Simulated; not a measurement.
SnSb (rock salt)

```
SnSb
1.0
    0.00000     6.03915     6.03915
    3.01957     0.00000     3.01957
    3.01957     3.01957     0.00000
Sn Sb
2 2
Direct
  0.25000   0.50000   0.50000
  0.75000   0.50000   0.50000
  0.00000   0.00000   0.00000
  0.50000   0.00000   0.00000
```

The atoms are displaced by Q × the pattern below (from a DFPT mode at L = (0.5, 0.0, 0.0), largest move 1; Q in Å), at fixed cell. (q is in reciprocal vectors of the primitive cell; the cell shown is doubled to hold the pattern.)

```json
[
 {"atom": "Sb3", "x": "0.577", "y": "-0.577", "z": "-0.577"},
 {"atom": "Sb4", "x": "-0.577", "y": "0.577", "z": "0.577"}
]
```

Atoms not listed stay in place.

These are LDA (plane waves to 420 eV, PAW, scalar-relativistic) values and carry that method's errors. k mesh 13×13×13 (Γ-centred), Fermi-Dirac smearing 0.05 eV. With partly filled bands, energies and forces of such displacements shift with the k mesh and the smearing. SnSb was relaxed with its symmetry unable to fall. Spin-orbit coupling is left out, though Sb is heavy.

```json
[
 {"Q (Å)": "-0.180", "−dE/dQ from forces (eV/Å)": "2.327"},
 {"Q (Å)": "-0.150", "−dE/dQ from forces (eV/Å)": "1.930"},
 {"Q (Å)": "-0.120", "−dE/dQ from forces (eV/Å)": "1.537"},
 {"Q (Å)": "-0.090", "−dE/dQ from forces (eV/Å)": "1.147"},
 {"Q (Å)": "-0.060", "−dE/dQ from forces (eV/Å)": "0.761"},
 {"Q (Å)": "-0.030", "−dE/dQ from forces (eV/Å)": "0.379"},
 {"Q (Å)": "0.000", "−dE/dQ from forces (eV/Å)": "0.000"},
 {"Q (Å)": "0.030", "−dE/dQ from forces (eV/Å)": "-0.379"},
 {"Q (Å)": "0.060", "−dE/dQ from forces (eV/Å)": "-0.761"},
 {"Q (Å)": "0.090", "−dE/dQ from forces (eV/Å)": "-1.147"},
 {"Q (Å)": "0.120", "−dE/dQ from forces (eV/Å)": "-1.537"},
 {"Q (Å)": "0.150", "−dE/dQ from forces (eV/Å)": "-1.930"},
 {"Q (Å)": "0.180", "−dE/dQ from forces (eV/Å)": "-2.327"}
]
```

Question: What harmonic wavenumber does the curvature at Q = 0 give?

Answer: 119 cm⁻¹. E″ = 12.62 eV/Å², M = Σ mᵢ|uᵢ|² = 243.5 u, ν̃ = 521.5·√(|E″|/M).

(For displaced atoms, the force is minus the slope of the energy, and its curvature is a force constant, which sets phonon frequencies.)
